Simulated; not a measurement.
MoSe2:
```
MoSe2
1.0
    3.30732     0.00000     0.00000
   -1.65366     2.86422     0.00000
    0.00000     0.00000    13.16509
Mo Se
2 4
Direct
  0.66667   0.33333   0.75000
  0.33333   0.66667   0.25000
  0.33333   0.66667   0.87570
  0.66667   0.33333   0.12430
  0.66667   0.33333   0.37570
  0.33333   0.66667   0.62430
```

Relaxed with r²SCAN+D4. Special points in fractions of this cell's reciprocal vectors: Γ (0.000, 0.000, 0.000); M (0.500, 0.000, 0.000); K (0.333, 0.333, 0.000); A (0.000, 0.000, 0.500); L (0.500, 0.000, 0.500); H (0.333, 0.333, 0.500).

Problem. List the band energies nearest the valence-band maximum at these points for DFT-r²SCAN+D4 with spin–orbit coupling with PAW potentials.

Solution. In eV from the valence-band maximum; about four levels below and three above (degenerate sets whole), none deeper than 8.9 eV; points with the same levels are listed once.

| k | below | above |
|---|---|---|
| Γ | -0.98 -0.98 0.00 0.00 | 2.45 2.45 2.50 2.50 |
| M | -1.09 -1.09 -1.08 -1.08 | 1.59 1.59 1.63 1.63 |
| K | -0.53 -0.53 -0.29 -0.29 | 1.14 1.14 1.16 1.16 |
| A | -0.21 -0.21 -0.21 -0.21 | 2.47 2.47 2.47 2.47 |
| L | -1.11 -1.11 -1.11 -1.11 | 1.61 1.61 1.61 1.61 |
| H | -0.51 -0.51 -0.32 -0.32 | 1.15 1.15 1.17 1.17 |

Space group P6_3/mmc. The cell was relaxed with r²SCAN+D4 under the symmetry of its start; of distortions, only those at the zone centre were tested. The run is not spin-polarised.

Potentials: the earlier of the program's two PAW sets.
